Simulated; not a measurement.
Zr2C (P4/nmm) was relaxed and computed twice (plane waves, PAW), once with PBE and once with PBEsol.

```tsv
	run 1	run 2
cell	a = b = 3.602 Å, c = 6.904 Å, α = β = γ = 90.00°	a = b = 3.6476 Å, c = 6.9657 Å, α = β = γ = 90.00°
ΔH_f (eV/atom)	-0.01	0.07
B₀ by P(V) fit (GPa)	169	155
```

Task: Which run used which functional?

Result: Run 1 is PBEsol, run 2 is PBE.

Constructed cells (a structure type filled with these elements, in neither database checked): Zr2C, P4/nmm (Zr on 2a, Zr on 2c, C on 2c). All cells were relaxed under the symmetry of their starts (and spin orders); stability against distortions was not tested throughout. Rows with no word on spin ran without spin polarisation. Spin–orbit coupling is left out wherever it is not named.

Potentials: the earlier of the program's two PAW sets. The files were generated under PBE; for other functionals the program regenerates the frozen cores, and for LDA and PBEsol the local potential too.

The program is a plane-wave DFT code.

Formation energies count from the lowest solids of the elements computed at the same level, not from gases.
